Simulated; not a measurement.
MgS:
```
MgS
1.0
    0.00000     2.82588     2.82588
    2.82588     0.00000     2.82588
    2.82588     2.82588     0.00000
S Mg
1 1
Direct
  0.75000   0.75000   0.75000
  0.00000   0.00000   0.00000
```

x, y and z are the axes in which the lattice vectors are written.

Question: Give the high-frequency dielectric tensor and the Born effective charge tensors of the independent atoms from DFPT, PBEsol (plane waves, PAW).

Answer: 
ε∞:
```
4.14  0.00  0.00
0.00  4.14  0.00
0.00  0.00  4.14
```
Z* of atom 1 (S), rows: field, columns: displacement, in e:
```
-1.89   0.00   0.00
 0.00  -1.89   0.00
 0.00   0.00  -1.89
```
Z* of atom 2 (Mg), rows: field, columns: displacement, in e:
```
1.89  0.00  0.00
0.00  1.89  0.00
0.00  0.00  1.89
```

Space group F-43m (zinc blende). A made-up cell: these elements were put on the sites of a structure type; the Crystallography Open Database copy checked does not list it. COD files the formula under space group No. 225, so this cell is another polymorph or a model. Whether it is the stable phase at ambient conditions was not checked. The PBEsol relaxation kept the symmetry of its start; phonons on a q-mesh show no instability.

Potentials: the later of the program's two PAW sets.
